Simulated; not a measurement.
Input:

PbSe:
```xyz
2
Lattice="0.0000 3.0889 3.0889 3.0889 0.0000 3.0889 3.0889 3.0889 0.0000" Properties=species:S:1:pos:R:3 pbc="T T T"
Se     0.0000     0.0000     0.0000
Pb     3.0889     3.0889     3.0889
```

This is the r²SCAN-relaxed structure.

**Question.** All from r²SCAN (plane waves, PAW), unless another level is named. Predict the Bader charges.

**Answer.** Se -0.96, Pb +0.96 e.

Space group Fm-3m (rock salt). Symmetry was held in the r²SCAN relaxation; of distortions, only those at the zone centre were tested. Scalar-relativistic: spin–orbit coupling is off unless named, which matters more the heavier the elements.

Potentials: the later of the program's two PAW sets.
